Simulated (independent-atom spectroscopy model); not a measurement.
Model calculation of the refractive index n = 1 − δ + i β from Henke atomic scattering factors, independent atoms; the tables cover 30 eV to 30 keV.

The intended calculation: Ba₃W₂O₉, density 7.281 g/cm³, photon energy 1486.7 eV.

Q: This was typed. What does the program do?

```yaml
formula: Ba3W2O9
density: -7.281   # g/cm3
photon_energy: 1486.7   # eV
```

A: It refuses the input: density must be positive. The density has a minus sign. The sound input gives δ = 4.433e-04 and β = 1.457e-04.
